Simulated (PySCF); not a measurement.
A molecule has these computed properties:

- highest occupied level (PBE/def2-TZVP, PySCF; gas phase, geometry PBE0-D3(BJ)/def2-SVP) = -5.98 eV
- dipole moment (PBE/def2-TZVP, PySCF; gas phase, geometry PBE0-D3(BJ)/def2-SVP) = 4.72 D
- dipole moment (ωB97X/def2-TZVP, PySCF; gas phase, geometry PBE0-D3(BJ)/def2-SVP) = 5.02 D
- highest occupied level (ωB97X/def2-TZVP, PySCF; gas phase, geometry PBE0-D3(BJ)/def2-SVP) = -10.06 eV
- orbital gap (ωB97X/def2-TZVP, PySCF; gas phase, geometry PBE0-D3(BJ)/def2-SVP) = 10.11 eV
- orbital gap (PBE/def2-TZVP, PySCF; gas phase, geometry PBE0-D3(BJ)/def2-SVP) = 2.84 eV

Problem. Identify it.
(A) CH6GeO2Si (SMILES [CH3][GeH]1[O][SiH2][O]1)
(B) C4H7FO (SMILES CC1(F)COC1)
(C) C4H7BO (SMILES C=C1CB(C)O1)
(D) C5H4F2O (SMILES O=C1C=CCC1(F)F)

Solution. D, C5H4F2O (SMILES O=C1C=CCC1(F)F). The others differ: C4H7FO (SMILES CC1(F)COC1) has dipole moment 1.36 D (PBE/def2-TZVP, PySCF) and orbital gap 6.14 eV (PBE/def2-TZVP, PySCF); CH6GeO2Si (SMILES [CH3][GeH]1[O][SiH2][O]1) has dipole moment 2.17 D (PBE/def2-TZVP, PySCF) and orbital gap 5.38 eV (PBE/def2-TZVP, PySCF); C4H7BO (SMILES C=C1CB(C)O1) has dipole moment 1.46 D (PBE/def2-TZVP, PySCF; gas phase, geometry B3LYP-D3(BJ)/def2-SVP) and orbital gap 4.92 eV (PBE/def2-TZVP, PySCF; gas phase, geometry B3LYP-D3(BJ)/def2-SVP).
